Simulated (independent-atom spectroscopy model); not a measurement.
## Electron backscattering and penetration of LiV₂H₄O₂F₁₀

Material: LiV₂H₄O₂F₁₀, density 2.314 g/cm³ (from a DFT-relaxed cell). Monte Carlo simulation with 6000 electron tracks, free-atom Dirac elastic cross sections and the Joy-Luo stopping power; no straggling, secondaries or channelling.

Beam tilt 0° from the normal.

```csv
beam (keV),backscatter coefficient,mean exit energy / beam energy,depth holding 99 % of tracks (nm),median deposition depth (nm),radius holding 90 % of exits (nm)
15,0.13,0.60,2300,900,1400
25,0.13,0.60,5600,2200,3500
30,0.12,0.60,7800,3000,4600
```

Run: 1.7 s of CPU time on 1 thread of Intel(R) Xeon(R) Processor @ 2.60GHz (shared host), peak memory 0.87 GiB.
